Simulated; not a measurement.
In HSE06 in a plane-wave PAW code, CuI in the wurtzite structure (P6_3mc) relaxes to a = 4.300 Å, c = 7.070 Å. Cu has 4 nearest neighbours from 2.64 Å (tetrahedral); I has 4 nearest neighbours from 2.64 Å (tetrahedral).

It is gapped at this level: 2.64 eV (direct). The valence maximum lies at Γ and the conduction minimum at Γ.

An equation-of-state fit gives a bulk modulus of 36.4 GPa. Bader charges are Cu +0.38, I -0.38 e.

The cell is a constructed one: a structure type filled with these elements; the Crystallography Open Database files this formula in space group No. 186, but the cells were not matched. It is not the phase usual at ambient conditions (space group No. 216). The cell was relaxed with HSE06 under the symmetry of its start; its stability against distortions is not shown here. The run is not spin-polarised. The hybrid was solved on a coarse mesh, the path and, where they were found, the r²SCAN edge points; its band edges are the extreme levels among these. Scalar-relativistic: spin–orbit coupling is off unless named, which matters more the heavier the elements.

Potentials: the later of the program's two PAW sets.
